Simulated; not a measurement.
BaTiO$_{3}$:
```cif
data_BaO3Ti
_chemical_formula_sum 'Ba1 Ti1 O3'
_space_group_name_H-M_alt 'P 1'
_space_group_IT_number 1
_cell_length_a 3.95548
_cell_length_b 3.95548
_cell_length_c 4.04600
_cell_angle_alpha 90.000
_cell_angle_beta 90.000
_cell_angle_gamma 90.000
loop_
_space_group_symop_operation_xyz
  'x, y, z'
loop_
_atom_site_label
_atom_site_type_symbol
_atom_site_fract_x
_atom_site_fract_y
_atom_site_fract_z
_atom_site_occupancy
Ba1 Ba 0.50000 0.50000 0.58272 1
Ti1 Ti 0.00000 0.00000 0.09791 1
O1 O 0.00000 0.50000 0.06335 1
O2 O 0.50000 0.00000 0.06335 1
O3 O 0.00000 0.00000 0.55266 1
```

Relaxed with PBEsol.

### Question
Give the optical modes at the zone centre with their infrared activity from DFPT, DFT-PBEsol with PAW potentials.

### Answer
Transverse frequencies, without the LO–TO term; a row sums one degenerate level.

```csv
ω (cm⁻¹),degeneracy,IR ((D/Å)²/amu),activity,symmetry
112i,2,154.08,IR,E
163,1,6.26,IR,A1
170,2,3.80,IR,E
283,1,0.00,IR-inactive,B1
287,2,0.54,IR,E
313,1,38.83,IR,A1
468,2,7.70,IR,E
520,1,14.63,IR,A1
```

### Question
How high does the top mode go among those that the LO–TO term moves?

### Answer
666 cm⁻¹ for q along x, 666 cm⁻¹ for q along y, 712 cm⁻¹ for q along z.

Space group P4mm. The cell was relaxed with PBEsol under the symmetry of its start. At this level the phase is dynamically unstable (imaginary phonons). No spin polarisation was allowed. Spin–orbit coupling is left out wherever it is not named.

Potentials: the earlier of the program's two PAW sets. The files were generated under PBE; for other functionals the program regenerates the frozen cores, and for LDA and PBEsol the local potential too.
